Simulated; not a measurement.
Consider the following.

LiIn:
```
CELL_PARAMETERS angstrom
      0.00000     3.45132     3.45132
      3.45132     0.00000     3.45132
      3.45132     3.45132     0.00000
ATOMIC_POSITIONS crystal
  Li 0.50000 0.50000 0.50000
  Li 0.75000 0.75000 0.75000
  In 0.00000 0.00000 0.00000
  In 0.25000 0.25000 0.25000
```

This is the PBE-relaxed structure.

**Question.** All from plane-wave PAW PBE, unless another level is named. Predict the density of states at the Fermi level.

**Answer.** 0.18 states/eV per atom (mean over ±0.08 eV).

**Question.** What about the formation energy from the elements (no fitted shifts)?

**Answer.** -0.27 eV/atom.

**Question.** Next, the gap with spin–orbit coupling?

**Answer.** none (metallic).

Space group Fd-3m. The first step of the workflow began from a Materials Project structure, measured or hypothetical; the Crystallography Open Database files this formula in space group No. 227, but the cells were not matched. Its standing as an ambient phase is unchecked. The PBE relaxation kept the symmetry of its start; of distortions, only those at the zone centre were tested. The references are the lowest solids computed at this level, not always the standard phases. Scalar-relativistic: spin–orbit coupling is off unless named, which matters more the heavier the elements.

Potentials: the later of the program's two PAW sets.
